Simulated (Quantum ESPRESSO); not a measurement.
Field gradients of Na2SnF6 from PBE PAW (JTH datasets; density from pw.x of a modified build of Quantum ESPRESSO, gradients reconstructed from it by a script). The input of pw.x:

```
&CONTROL
  calculation = 'scf'
  prefix = 'x'
  pseudo_dir = './pseudo'
  outdir = './out'
  tprnfor = .true.
/
&SYSTEM
  ibrav = 0
  nat = 18
  ntyp = 3
  ecutwfc = 60
  ecutrho = 240
  occupations = 'fixed'
  nbnd = 78
/
&ELECTRONS
  conv_thr = 1e-11
/
ATOMIC_SPECIES
Na 22.990 Na.GGA_PBE-JTH.UPF
Sn 118.710 Sn.GGA_PBE-JTH.UPF
F 18.998 F.GGA_PBE-JTH.UPF
CELL_PARAMETERS angstrom
    5.022610000000     0.000000000000     0.000000000000
    0.000000000000     5.022610000000     0.000000000000
    0.000000000000     0.000000000000    10.030620000000
ATOMIC_POSITIONS crystal
Na     0.000000000000     0.000000000000     0.336200000000
Na     0.000000000000     0.000000000000     0.663800000000
Na     0.500000000000     0.500000000000     0.836200000000
Na     0.500000000000     0.500000000000     0.163800000000
Sn     0.000000000000     0.000000000000     0.000000000000
Sn     0.500000000000     0.500000000000     0.500000000000
F      0.720830000000     0.720830000000     0.000000000000
F      0.279170000000     0.279170000000     0.000000000000
F      0.779170000000     0.220830000000     0.500000000000
F      0.220830000000     0.779170000000     0.500000000000
F      0.687740000000     0.687740000000     0.353740000000
F      0.312260000000     0.312260000000     0.646260000000
F      0.812260000000     0.187740000000     0.853740000000
F      0.187740000000     0.812260000000     0.146260000000
F      0.312260000000     0.312260000000     0.353740000000
F      0.687740000000     0.687740000000     0.646260000000
F      0.187740000000     0.812260000000     0.853740000000
F      0.812260000000     0.187740000000     0.146260000000
K_POINTS automatic
5 5 3 0 0 0
```
Geometry: a computed entry of the Materials Project; it was not checked against measured cells. It is Na2SnF6 in P4₂/mnm; whether this form has been observed was not checked. Stability against distortions was not tested. Forces on the atoms reach 0.11 eV/Å at this level.

Vzz is the sum of three terms, each taken along its main axis: the smooth valence density, the ions (nucleus and frozen core) with the augmentation charges of all other spheres, and the all-electron minus smooth density in the atom's own sphere. The split hangs on the datasets.  Cores are frozen. Against all-electron runs on small test molecules, this scheme's |Vzz| missed by −6 to +4 % (−29 % in KF) on F. Na, Sn had no test against all-electron runs. Spin–orbit coupling is left out, a limit on Sn. Where η passes 0.9 the sign of Vzz means little.

| site | smooth valence density | ions and other spheres | own sphere | Vzz (a.u.) |
|---|---|---|---|---|
| F1 (atoms 7, 8, 9, 10) | -0.165 | 0.384 | … | … |
| F2 (atoms 11, 12, 13, 14, 15, 16, …) | -0.094 | 0.307 | … | … |

### Question
What belongs in the gaps?

### Answer

- F1 (atoms 7, 8, 9, 10), own sphere: 1.014
- F1 (atoms 7, 8, 9, 10), Vzz (a.u.): 1.233
- F2 (atoms 11, 12, 13, 14, 15, 16, …), own sphere: 0.988
- F2 (atoms 11, 12, 13, 14, 15, 16, …), Vzz (a.u.): 1.200
